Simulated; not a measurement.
A starting guess for ZrO2:

```
CELL_PARAMETERS angstrom
      3.60000     0.00000     0.00000
      0.00000     3.60000     0.00000
      0.00000     0.00000     5.18000
ATOMIC_POSITIONS crystal
  Zr 0.00000 0.00000 0.00000
  Zr 0.50000 0.50000 0.50000
  O  0.00000 0.50000 0.20330
  O  0.00000 0.50000 0.70330
  O  0.50000 0.00000 0.29670
  O  0.50000 0.00000 0.79670
```

Q: What pressure and largest force component does plane-wave PAW LDA find here?

A: -8.2 GPa and 0.10 eV/Å.

Q: Cell and atoms are relaxed under the start's symmetry. What changes?

A: The volume shrinks by 3.6 % and the energy changes by -10 meV/atom; space group P4_2/nmc. Structure at the end of this first relaxation, on a 7×7×5 k-mesh:
```
CELL_PARAMETERS angstrom
      3.55758     0.00000     0.00000
      0.00000     3.55758     0.00000
      0.00000     0.00000     5.11078
ATOMIC_POSITIONS crystal
  Zr 0.00000 0.00000 0.00000
  Zr 0.50000 0.50000 0.50000
  O  0.00000 0.50000 0.20709
  O  0.00000 0.50000 0.70709
  O  0.50000 0.00000 0.29291
  O  0.50000 0.00000 0.79291
```

This is a known high-temperature phase of the composition, computed here at zero pressure and temperature. Symmetry was held in the LDA relaxation; whether a distortion lowers the energy is not shown. No spin polarisation was allowed.

Potentials: the later of the program's two PAW sets.
